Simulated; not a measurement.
CsCl:
```xyz
2
Lattice="0.0000 3.3683 3.3683 3.3683 0.0000 3.3683 3.3683 3.3683 0.0000" Properties=species:S:1:pos:R:3 pbc="T T T"
Cs     0.0000     0.0000     0.0000
Cl     3.3683     3.3683     3.3683
```

Relaxed with LDA. Special points in fractions of this cell's reciprocal vectors: Γ (0.000, 0.000, 0.000); X (0.500, 0.000, 0.500); U (0.625, 0.250, 0.625); K (0.375, 0.375, 0.750); L (0.500, 0.500, 0.500); W (0.500, 0.250, 0.750).

Question: List the band energies nearest the valence-band maximum at these points for LDA in a plane-wave PAW code.

Answer: In eV from the valence-band maximum; about four levels below and three above (degenerate sets whole), none deeper than 8.9 eV; points with the same levels are listed once.

```csv
k,below,above
Γ,-5.47 -5.47 -5.47 -0.15 -0.15 -0.15,4.73 6.74 6.74 6.74
X,-5.73 -5.73 -0.06 -0.06 0.00,4.98 7.43 8.98
U,-5.64 -0.44 -0.32 -0.05,5.80 7.81 8.27
L,-5.48 -5.48 -0.98 -0.64 -0.64,6.86 7.67 8.84 8.84
W,-5.49 -0.67 -0.06 -0.06,6.57 6.57 8.19
```

Space group Fm-3m (rock salt). The first step of the workflow began from a Materials Project structure, measured or hypothetical; the Crystallography Open Database files this formula in space group No. 225, but the cells were not matched. It is not the phase usual at ambient conditions (space group No. 221). The cell was relaxed with LDA under the symmetry of its start; its stability against distortions is not shown here. Spin–orbit coupling is left out wherever it is not named.

Potentials: the earlier of the program's two PAW sets. The files were generated under PBE; for other functionals the program regenerates the frozen cores, and for LDA and PBEsol the local potential too.
